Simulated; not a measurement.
Input file for the program:

Input:
```yaml
crystal:
  lattice:
    - [-2.7564245943, 4.4091430507, 4.7534124799]
    - [2.7564245943, -4.4091430507, 4.7534124799]
    - [2.7564245943, 4.4091430507, -4.7534124799]
  atoms:
    - { symbol: Cs, position: [0.3073859384, 0.5573859384, 0.75] }
    - { symbol: Cs, position: [0.6926140616, 0.4426140616, 0.25] }
    - { symbol: Hg, position: [0.9027676874, 0.8319532668, 0.0708144206] }
    - { symbol: Hg, position: [0.0972323126, 0.1680467332, 0.9291855794] }
    - { symbol: Hg, position: [0.2611388462, 0.8319532668, 0.4291855794] }
    - { symbol: Hg, position: [0.7388611538, 0.1680467332, 0.5708144206] }
kpoints:
  mp_grid: { grid: [9, 9, 9] }
hamiltonian:
  xc: r2scan
  pseudopotentials: { kind: paw }
scf:
  occupations: { method: gaussian, width: 0.1 }
relax:
  f_tol: 0.01
  max_steps: 60
  cell: { stress_tol: 0.004 }
output: { eigenvalues: true }
```

Output (shortened):

```
Pseudopotential: Cs, paw, valence charge 9
Pseudopotential: Hg, paw, valence charge 20
Functional definition: r2SCAN
Crystal: 6 atoms, lattice volume = 231.082 Å³
Basis set: ecut = 500 eV, 5815 PW (Γ), exchange–correlation on 216×216×216 points (64 copies of the dense FFT grid, shifted against one another)
Bands: 59, of which v1, the nominal top of the filled ones, is band 49 counted from 1 (48 counted from 0)
Symmetry: 8 space group operations
Space group: Imma (ITA 74), of the structure as read, at distance tolerance 6.1e-5 Å
k-points: 125 of 729
SCF 1 converged in 7 iterations: F = -66684.890147 eV  dr2 = 8.46e-8
relax step   1: F+E_penalty+E_count = -66684.89014720 eV  Δ(F+E_penalty+E_count) = +0.000e0 eV  max|allowed force component| = 1.075e-2 eV/Å  Δτ_max = 0.0000 Å  P = +0.005 GPa  Ω = 231.082 Å³  (7 SCF iters, dr2 threshold 1.00e-7 eV, accepted)
Crystal: 6 atoms, lattice volume = 231.139 Å³
SCF 2 converged in 8 iterations: F = -66684.890317 eV  dr2 = 4.19e-9
relax step   2: F+E_penalty+E_count = -66684.89031697 eV  Δ(F+E_penalty+E_count) = -1.698e-4 eV  max|allowed force component| = 8.334e-3 eV/Å  Δτ_max = 0.0024 Å  P = +0.004 GPa  Ω = 231.139 Å³  energy of the carried Pulay correction = -1.050e-5 eV  (8 SCF …
Crystal: 6 atoms, lattice volume = 231.410 Å³
Basis set: ecut = 500 eV, 5839 PW (Γ), exchange–correlation on 216×216×216 points (64 copies of the dense FFT grid, shifted against one another)
SCF 3 converged in 11 iterations: F = -66684.890668 eV  dr2 = 1.01e-10
relax step   3: F+E_penalty+E_count = -66684.89066769 eV  Δ(F+E_penalty+E_count) = -3.507e-4 eV  max|allowed force component| = 1.353e-3 eV/Å  Δτ_max = 0.0099 Å  P = -0.007 GPa  Ω = 231.410 Å³  energy of the carried Pulay correction = -6.025e-5 eV  (11 SCF …
Crystal: 6 atoms, lattice volume = 231.298 Å³
SCF 4 converged in 9 iterations: F = -66684.890712 eV  dr2 = 2.11e-11
relax step   4: F+E_penalty+E_count = -66684.89071231 eV  Δ(F+E_penalty+E_count) = -4.463e-5 eV  max|allowed force component| = 1.828e-3 eV/Å  Δτ_max = 0.0011 Å  P = -0.003 GPa  Ω = 231.298 Å³  energy of the carried Pulay correction = -3.984e-5 eV  (9 SCF …
Crystal: 6 atoms, lattice volume = 230.923 Å³
Basis set: ecut = 500 eV, 5825 PW (Γ), exchange–correlation on 216×216×216 points (64 copies of the dense FFT grid, shifted against one another)
SCF 5 converged in 9 iterations: F = -66684.890843 eV  dr2 = 3.11e-10
relax step   5: F+E_penalty+E_count = -66684.89084313 eV  Δ(F+E_penalty+E_count) = -1.308e-4 eV  max|allowed force component| = 3.214e-3 eV/Å  Δτ_max = 0.0033 Å  P = +0.006 GPa  Ω = 230.923 Å³  energy of the carried Pulay correction = +2.923e-5 eV  (9 SCF …
Crystal: 6 atoms, lattice volume = 230.708 Å³
Basis set: ecut = 500 eV, 5821 PW (Γ), exchange–correlation on 216×216×216 points (64 copies of the dense FFT grid, shifted against one another)
SCF 6 converged in 9 iterations: F = -66684.890896 eV  dr2 = 3.47e-10
relax step   6: F+E_penalty+E_count = -66684.89089649 eV  Δ(F+E_penalty+E_count) = -5.336e-5 eV  max|allowed force component| = 4.638e-3 eV/Å  Δτ_max = 0.0028 Å  P =  0.000 GPa  Ω = 230.708 Å³  energy of the carried Pulay correction = +6.881e-5 eV  (9 SCF …
Crystal: 6 atoms, lattice volume = 230.666 Å³
Basis set: ecut = 500 eV, 5809 PW (Γ), exchange–correlation on 216×216×216 points (64 copies of the dense FFT grid, shifted against one another)
SCF 7 converged in 9 iterations: F = -66684.890949 eV  dr2 = 2.59e-11
relax step   7: F+E_penalty+E_count = -66684.89094944 eV  Δ(F+E_penalty+E_count) = -5.295e-5 eV  max|allowed force component| = 1.171e-3 eV/Å  Δτ_max = 0.0020 Å  P = +0.004 GPa  Ω = 230.666 Å³  energy of the carried Pulay correction = +7.653e-5 eV  (9 SCF …
Crystal: 6 atoms, lattice volume = 230.699 Å³
SCF 8 converged in 8 iterations: F = -66684.890984 eV  dr2 = 5.73e-10
relax step   8: F+E_penalty+E_count = -66684.89098351 eV  Δ(F+E_penalty+E_count) = -3.408e-5 eV  max|allowed force component| = 4.840e-4 eV/Å  Δτ_max = 0.0017 Å  P =  0.000 GPa  Ω = 230.699 Å³  energy of the carried Pulay correction = +7.053e-5 eV  (8 SCF …
Crystal: 6 atoms, lattice volume = 230.570 Å³
Basis set: ecut = 500 eV, 5833 PW (Γ), exchange–correlation on 216×216×216 points (64 copies of the dense FFT grid, shifted against one another)
SCF 9 converged in 11 iterations: F = -66684.891012 eV  dr2 = 2.57e-13
relax step   9: F+E_penalty+E_count = -66684.89101171 eV  Δ(F+E_penalty+E_count) = -2.820e-5 eV  max|allowed force component| = 2.583e-4 eV/Å  Δτ_max = 0.0010 Å  P = +0.001 GPa  Ω = 230.570 Å³  energy of the carried Pulay correction = +9.426e-5 eV  (11 SCF iters, accepted)
Crystal: 6 atoms, lattice volume = 230.606 Å³
SCF 10 converged in 9 iterations: F = -66684.891005 eV  dr2 = 2.28e-13
relax step  10: F+E_penalty+E_count = -66684.89100532 eV  Δ(F+E_penalty+E_count) = +6.397e-6 eV  max|allowed force component| = 1.138e-4 eV/Å  Δτ_max = 0.0002 Å  P =  0.000 GPa  Ω = 230.606 Å³  energy of the carried Pulay correction = +8.772e-5 eV  (9 SCF iters, accepted)
Crystal: 6 atoms, lattice volume = 230.606 Å³
SCF 11 converged in 8 iterations: F = -66684.890969 eV  dr2 = 1.12e-13
relax step  11: F+E_penalty+E_count = -66684.89096919 eV  Δ(F+E_penalty+E_count) = +3.612e-5 eV  max|allowed force component| = 1.216e-4 eV/Å  Δτ_max = 0.0000 Å  P = -0.001 GPa  Ω = 230.606 Å³  stress off target by 2.93e-3 GPa  SCF on the basis re-selected at …
SCF converged after 8 iterations
Free energy (F): -66684.890969 eV
Harris-Foulkes:  -66684.890969 eV  (|F-HF|=5.82e-11)
Internal energy: -66684.870186 eV  (E = F + TS)
E sigma→0 (E₀):  -66684.880578 eV
Entropy (-TS):   -0.020783 eV (-3.464 meV/atom)
Fermi energy:    8.868341 eV
--- Per-component energies (eV) ---
  E_band       = -2203.772406
  E_kinetic    = 2705.538460
  E_local      = -15333.754291  (includes V_loc(G=0)·N_el)
  E_nonlocal   = 352.076339
  E_hartree    = 6652.360770
  E_xc         = -1158.911857
  E_vxc        = -1438.506126  (∫ρ·V_xc dr)
  E_paw        = -50074.803845  (= ΣΔE_a)
  E_vpaw       = -1889.535806  (= ΣTr[D̂ρ^β])
  E_aug_tail   = 0.001516  (compensation charges beyond the density's cutoff)
  E_vtau       = 95.685949  (kinetic-family band-sum trace: ∫τ·v_τ [+ j·A + Jᵃ·Aᵃ] dr)
  E_ewald      = -9826.881327
  E_core_change = -0.495952  (= ΣΔE_core)
  E_smearing   = -0.020783  (= −TS)
  E_closure    = 0.000000  (closes the sum)
  Σ components = -66684.890969   (vs F -66684.890969, Δ=0.00e0)
--- Forces (eV/Å), atoms counted from 1 ---
  atom   1  Cs     0.00000000     0.00000000    -0.00005502
  atom   2  Cs     0.00000000     0.00000000     0.00005502
  atom   3  Hg     0.00000000    -0.00003651    -0.00012156
  atom   4  Hg     0.00000000     0.00003651     0.00012156
  atom   5  Hg     0.00000000     0.00003651    -0.00012156
  atom   6  Hg     0.00000000    -0.00003651     0.00012156
  max |Σ_I F_I| component: 0.00e0 eV/Å
--- Stress (GPa, compression-positive) ---
        0.002572       0.000000       0.000000
        0.000000      -0.001949       0.000000
        0.000000       0.000000      -0.002928
  P = ⅓ Tr σ = -0.0008 GPa (-0.008 kbar)
--- Band table (eV; the first three rows and the last of 125) ---
  k-point 0: bands = ["-108.8682", "-108.8678", "-108.8676", "-108.8673", "-56.7103", "-56.7079", "-56.7015", "-56.6991", "-56.6868", "-56.6860", "-56.6792", "-56.6717", "-56.6696", "-56.6691", "-56.6683", "-56.6682", "-14.9871", "-14.9366", "-1.7254", …
  k-point 1: bands = ["-108.8682", "-108.8678", "-108.8676", "-108.8673", "-56.7103", "-56.7080", "-56.7014", "-56.6993", "-56.6864", "-56.6854", "-56.6792", "-56.6719", "-56.6699", "-56.6697", "-56.6688", "-56.6672", "-14.9853", "-14.9379", "-1.7158", …
  k-point 2: bands = ["-108.8681", "-108.8677", "-108.8677", "-108.8674", "-56.7101", "-56.7083", "-56.7014", "-56.6997", "-56.6853", "-56.6839", "-56.6794", "-56.6724", "-56.6717", "-56.6706", "-56.6683", "-56.6666", "-14.9802", "-14.9416", "-1.6893", …
  k-point 124: bands = ["-108.8681", "-108.8678", "-108.8677", "-108.8673", "-56.7103", "-56.7079", "-56.7020", "-56.6988", "-56.6867", "-56.6851", "-56.6758", "-56.6753", "-56.6721", "-56.6694", "-56.6686", "-56.6655", "-14.9636", "-14.9581", "-1.8445", …
--- Relaxed structure (10 steps of the walk, 10 accepted, 1 SCFs on fresh bases) ---
  F+E_penalty+E_count = -66684.89096919 eV   max|allowed force component| = 1.216e-4 eV/Å   (the final SCF, on the basis selected at the relaxed cell)
  cell:  # Å, volume = 230.6056 Å³
    - [-2.7960256885203996, 4.384193260312621, 4.703043474295483]
    - [2.7960256885203996, -4.384193260312621, 4.703043474295483]
    - [2.7960256885203996, 4.384193260312621, -4.703043474295483]
  atoms:
    - { symbol: Cs, position: [0.30705127129798016, 0.55705127129798, 0.75] }
    - { symbol: Cs, position: [0.69294872870202, 0.44294872870201984, 0.25000000000000006] }
    - { symbol: Hg, position: [0.9026183160138624, 0.831318325462324, 0.07129999055153848] }
    - { symbol: Hg, position: [0.09738168398613761, 0.16868167453767602, 0.9287000094484616] }
    - { symbol: Hg, position: [0.2600183349107856, 0.8313183254623242, 0.42870000944846165] }
    - { symbol: Hg, position: [0.7399816650892144, 0.16868167453767596, 0.5712999905515384] }
```

Cost: roughly 22 core-minutes on shared cores.

The first step of the workflow began from a Materials Project structure, measured or hypothetical; the Crystallography Open Database copy checked does not list it. Whether it is the stable phase at ambient conditions was not checked. The r²SCAN relaxation kept the symmetry of its start; its stability against distortions is not shown here. Spin–orbit coupling is left out wherever it is not named.

Potentials: the later of the program's two PAW sets.

The program is a plane-wave DFT code.
